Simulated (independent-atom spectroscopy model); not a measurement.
Electron backscattering and penetration of EuSbPt

Material: EuSbPt, density 11.064 g/cm³ (from a DFT-relaxed cell). Monte Carlo simulation with 6000 electron tracks, free-atom Dirac elastic cross sections and the Joy-Luo stopping power; no straggling, secondaries or channelling.

Beam tilt 0° from the normal.

```
beam (keV)  backscatter coefficient  mean exit energy / beam energy  depth holding 99 % of tracks (nm)  median deposition depth (nm)  radius holding 90 % of exits (nm)
         3                     0.43                            0.74                                 57                            16                                 25
        10                     0.44                            0.76                                310                            88                                150
        20                     0.45                            0.76                                890                           260                                460
```

Run: 0.85 s of CPU time on 1 thread of Intel(R) Xeon(R) Processor @ 2.60GHz (shared host), peak memory 0.87 GiB.
